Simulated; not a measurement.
**Bi2Te3: field gradients at two levels of theory**

Cell: a Materials Project structure (computed, not necessarily an observed phase), its atoms then relaxed with PBE in this cell.

```
Bi Te
1.0
     2.20907    1.27540   10.75243
    -2.20907    1.27540   10.75243
     0.00000   -2.55081   10.75243
Bi Te
2 3
Direct
  0.60262 0.60262 0.60262
  0.39738 0.39738 0.39738
  0.78444 0.78444 0.78444
  0.00000 0.00000 0.00000
  0.21556 0.21556 0.21556
```

Atom numbers follow the list; atoms alike are taken as one site, whose name carries the number of the first.

First run. Computed with an electronic-structure code: DFT, PBE, plane waves and PAW, scalar-relativistic, 420 eV cutoff, Γ-centred 9×9×9 k-points, Fermi–Dirac smearing 0.01 eV.

| site | atom | V_zz (10²¹ V/m²) | η |
| --- | --- | --- | --- |
| Bi | 1 | 2.03 | 0.00 |
| Te3 | 3 | -3.22 | 0.00 |
| Te4 | 4 | 10.85 | 0.00 |

Second run. The same atoms and settings, except that the functional is r2SCAN and the cutoff is 500 eV.

Question: What does the second run give?

Answer: 

```
site  atom   V_zz     η  change of V_zz
  Bi     1   2.64  0.00           +0.61
 Te3     3  -4.19  0.00           -0.97
 Te4     4  10.92  0.00           +0.07
```

The largest change of V_zz is on Te3, from -3.22 to -4.19. In per cent, |V_zz| changes by +30 on Bi, +1 to +30 on Te (all sites that start above 0.5).

Spin–orbit coupling is left out, which by the program's warning shifts gradients at and beside heavy atoms such as Bi by some per cent, and by up to a factor of two.

Run times: of two timed runs behind this (inputs of 5 atoms), the shorter took 3.5 min of wall time and the longer 4.2 min, on one thread of Arm Neoverse N1. Launch command: `dft run input.yaml --threads 1 --pin off --max-ram 3072MiB --backend cpu --events-out ev --progress --plain --runs-dir out`. The hosts were shared with other jobs. The program was a development build.
